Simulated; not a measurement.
## Settings compared: Nb₂GeS₂

input.yaml:

```yaml
crystal:
  lattice:
    - [3.42088, 0.0, 0.0]
    - [-1.71044, 2.962572, 0.0]
    - [0.0, 0.0, 8.944099]
  atoms:
    - { symbol: Nb, position: [0.3333, 0.6667, 0.141] }
    - { symbol: Nb, position: [0.6667, 0.3333, 0.859] }
    - { symbol: S, position: [0.3333, 0.6667, 0.667] }
    - { symbol: S, position: [0.6667, 0.3333, 0.333] }
    - { symbol: Ge, position: [0.0, 0.0, 0.0] }
  symmetry: { tolerance: 0.0003 }
kpoints:
  mp_grid: { grid: [6, 6, 2], shift: [0, 0, 0] }
magnetization:
  spin_polarized: false
scf:
  occupations: { method: fermi_dirac, width: 0.0558 }
hamiltonian:
  pseudopotentials: { kind: paw }
  xc: pbe
basis:
  ecutwfc: 420
output:
  forces: true
  stress: true
  eigenvalues: true
```

Launch command:

```bash
dft run input.yaml --threads 1 --pin off --max-ram 2560MiB --backend cpu --events-out ev --progress --plain --runs-dir out
```

Origin of the cell: a known structure type with other elements, at an estimated volume, so it need not be a known compound.

Output of this run (shortened):

```
Warning: the atoms were moved onto the symmetric positions of the space group found under crystal.symmetry.tolerance 3.0e-4 (fractional; no operation is sought that the atoms, as they stand i […]
Pseudopotentials: kind: paw
Pseudopotential: Nb, paw, valence charge 13, recommended cutoff 420 eV (normal), Nb.paw
Pseudopotential: S, paw, valence charge 6, recommended cutoff 420 eV (normal), S.paw
Pseudopotential: Ge, paw, valence charge 14, recommended cutoff 420 eV (normal), Ge.paw
Functional definition: PBE
  exchange = pbe_x(kappa = kappa, mu = beta*pi^2/3)
  correlation = pbe_c(beta = beta)
Crystal: 5 atoms, lattice volume = 90.645 Å³
Basis set: ecut = 420 eV, 1769 PW (Γ), exchange–correlation on 48×48×120 points (8 copies of the dense FFT grid, shifted against one another)
Bands: 32, of which v1, the nominal top of the filled ones, is band 26 counted from 1 (25 counted from 0)
Symmetry: 12 space group operations
[… 8 lines left out …]
Initial density: superposition of atomic densities (neutral atoms: chi_scale 0, normalization atom), corrected by the library's trained network
Functional: x = pbe(κ = 0.804, μ = 0.219515), c = pbe(β = 0.066725)
SCF iter   1: F=—  HF=-15204.464885 eV  Δρ=3.63e-3  dr2=8.70e-3
SCF iter   2: F=—  HF=-15204.467856 eV  Δρ=1.51e-3  dr2=1.15e-2  defer=7
SCF iter   3: F=—  HF=-15204.467055 eV  Δρ=1.13e-3  dr2=9.24e-3  defer=7
SCF iter   4: F=—  HF=-15204.466258 eV  Δρ=4.29e-4  dr2=9.85e-4  defer=7
SCF iter   5: F=—  HF=-15204.466101 eV  Δρ=1.03e-4  dr2=6.86e-5  defer=7
SCF iter   6: F=—  HF=-15204.466034 eV  Δρ=1.74e-5  dr2=1.30e-6  defer=7
SCF iter   7: F=-15204.466034 eV  HF=-15204.466034 eV  Δρ=3.37e-6  dr2=2.34e-8
SCF 1 converged in 7 iterations: F = -15204.466034 eV  dr2 = 2.34e-8
SCF converged after 7 iterations
Free energy (F): -15204.466034 eV
Harris-Foulkes:  -15204.466034 eV  (|F-HF|=1.39e-8)
Internal energy: -15204.457811 eV  (E = F + TS)
E sigma→0 (E₀):  -15204.461922 eV
Entropy (-TS):   -0.008224 eV (-1.645 meV/atom)
Fermi energy:    11.793468 eV
--- Per-component energies (eV) ---
  E_band       = -349.654833
  E_kinetic    = 1126.643900
  E_local      = -7863.469273  (includes V_loc(G=0)·N_el)
  E_nonlocal   = 716.814375
  E_hartree    = 3439.777440
  E_xc         = -626.888215
  E_vxc        = -673.395028  (∫ρ·V_xc dr)
  E_paw        = -9366.187596  (= ΣΔE_a)
  E_vpaw       = -535.792889  (= ΣTr[D̂ρ^β])
  E_aug_tail   = 0.000300  (compensation charges beyond the density's cutoff)
  E_ewald      = -2631.148742
  E_smearing   = -0.008224  (= −TS)
  Σ components = -15204.466034   (vs F -15204.466034, Δ=0.00e0)
--- Forces (eV/Å), atoms counted from 1 ---
  atom   1  Nb     0.000000     0.000000     6.547675
  atom   2  Nb     0.000000    -0.000000    -6.547675
  atom   3  S     -0.000000     0.000000     1.403822
  atom   4  S     -0.000000    -0.000000    -1.403822
  atom   5  Ge    -0.000000     0.000000     0.000000
  max |Σ_I F_I| component: 4.44e-16 eV/Å
--- Stress (GPa, compression-positive) ---
       23.626053       0.000000       0.000000
        0.000000      23.626053      -0.000000
        0.000000      -0.000000      15.366800
  P = ⅓ Tr σ = 20.8730 GPa (208.730 kbar)
```

The same input was run again with these changes:

1. `scf.eigensolver.kind` default → davidson; `scf.mixing.algorithm` default → broyden; `scf.mixing.beta` default → 0.3
2. `scf.lower_state_search` default → "off"
3. `hamiltonian.hubbard` default → { sites: [{ species: Nb, l: d, u_eff: 5.0 }], double_counting: amf }
4. `scf.mixing` default → { algorithm: anderson, beta: 0.001, ndim: 1 }; `scf.max_iter` default → 100

```tsv
run	end	SCF iterations	P (GPa)	max force component (eV/Å)	moment (μB)	ΔE(σ→0) (meV/atom)
base	converged	7	20.87	6.548	–	0
1	converged	8	20.87	6.548	–	0.00
2	converged	7	20.87	6.548	–	0.00
3	converged	11	21.11	6.521	–	–
4	converged	38	20.87	6.548	–	0.00
```

Energies are compared only where functional, datasets, charge and starting cell are the same.

Caveats of the base run: no moments, though an odd count or open d shells may carry them; the given cell is far from equilibrium, with atoms too close or a volume far off; the k mesh is coarse if the cell is a metal.

The base run ran for 2.6 s on 1 thread of Arm Neoverse V2, with other jobs on the host, peak memory 0.35 GiB, from the program's own first density.
